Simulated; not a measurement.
A starting guess for ZnF₂:

```yaml
crystal:
  lattice:
    - [4.70480, 0.00000, 0.00000]
    - [0.00000, 4.70480, 0.00000]
    - [0.00000, 0.00000, 3.13380]
  atoms:
    - { symbol: Zn, position: [0.00000, 0.00000, 0.00000] }
    - { symbol: Zn, position: [0.50000, 0.50000, 0.50000] }
    - { symbol: F, position: [0.30240, 0.30240, 0.00000] }
    - { symbol: F, position: [0.19760, 0.80240, 0.50000] }
    - { symbol: F, position: [0.69760, 0.69760, 0.00000] }
    - { symbol: F, position: [0.80240, 0.19760, 0.50000] }
```

### Question
What pressure and largest force component does plane-wave PAW PBEsol find here?

### Answer
0.2 GPa and 0.05 eV/Å.

### Question
Cell and atoms are relaxed under the start's symmetry. What changes?

### Answer
The volume grows by 0.4 % and the energy changes by 0 meV/atom; space group P4_2/mnm. Structure at the end of this first relaxation, on a coarse k-mesh:
```yaml
crystal:
  lattice:
    - [4.71717, 0.00000, 0.00000]
    - [0.00000, 4.71717, 0.00000]
    - [0.00000, 0.00000, 3.12864]
  atoms:
    - { symbol: Zn, position: [0.00000, 0.00000, 0.00000] }
    - { symbol: Zn, position: [0.50000, 0.50000, 0.50000] }
    - { symbol: F, position: [0.30384, 0.30384, 0.00000] }
    - { symbol: F, position: [0.19616, 0.80384, 0.50000] }
    - { symbol: F, position: [0.69616, 0.69616, 0.00000] }
    - { symbol: F, position: [0.80384, 0.19616, 0.50000] }
```

Symmetry was held in the PBEsol relaxation.

Potentials: the later of the program's two PAW sets.
